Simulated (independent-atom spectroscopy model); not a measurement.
Simulated: angle-resolved photoelectron peak ratio of a uniform film on a substrate, with effective attenuation lengths from TPP-2M inelastic mean free paths (nominal band gaps) corrected for elastic scattering by the single-scattering albedo, Dirac-Hartree-Slater cross sections, magic-angle geometry in the dipole approximation. Angles are from the surface normal. Film Si₃N₄ (2.89 g/cm³) on GaN (6.15 g/cm³), photon energy 1486.7 eV, peaks Si 2s (film) and Ga 2p3/2 (substrate).

Attenuation lengths: 2.78 nm for the film peak in the film, 0.953 nm for the substrate peak in the film and 0.707 nm in the substrate.

Problem. The model is R = R∞·[1 − exp(−d/(L_f cos θ))]/exp(−d/(L_s cos θ)), with L_f and L_s the lengths of the film and substrate peaks in the film, and R∞ = 0.1487 the ratio of the two bulk signals. How thick is the film?

| emission angle (°) | film/substrate ratio |
| --- | --- |
| 0 | 0.0293 |
| 10 | 0.0299 |
| 20 | 0.0319 |
| 30 | 0.0356 |
| 40 | 0.0424 |
| 45 | 0.0477 |
| 50 | 0.0551 |
| 55 | 0.0658 |

Solution. d = 0.39 nm. At normal emission 1 − exp(−d/L_f) = 0.131 and exp(−d/L_s) = 0.664, which gives R ≈ 0.0293.
